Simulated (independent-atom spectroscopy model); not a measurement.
VPO₅: core-loss edges

Material: VPO₅, density 3.436 g/cm³ (from a DFT-relaxed cell). Calculated core-loss signals from Born partial cross sections, each subshell integrated from its own tabulated edge; fine structure, white lines and giant resonances are missing. The tabulated P 2p energy lies about 5 eV above that of elemental phosphorus, near the values of phosphates. Listed are K, p, d and f edges from 35 to 3200 eV; where a pair is split by more than 0.35 of the window only the lower edge is given, and overlap of windows is ignored.

Conditions: 300 keV beam, collection semi-angle 20 mrad, window 100 eV.

```csv
edge (eV),assignment,relative intensity,cross section (b)
37,"V M2,3",100.0,65600
135,"P L2,3",88.8,58200
512,"V L2,3",8.7,5700
532,O K,12.3,1610
2146,P K,0.10,65.8
```

Problem. How do the shares of the listed intensity compare with the atomic fractions?

Solution. V: 51.8 % of the intensity, 14.3 % of the atoms; P: 42.4 % of the intensity, 14.3 % of the atoms; O: 5.9 % of the intensity, 71.4 % of the atoms. Partial cross sections fall steeply with edge energy.
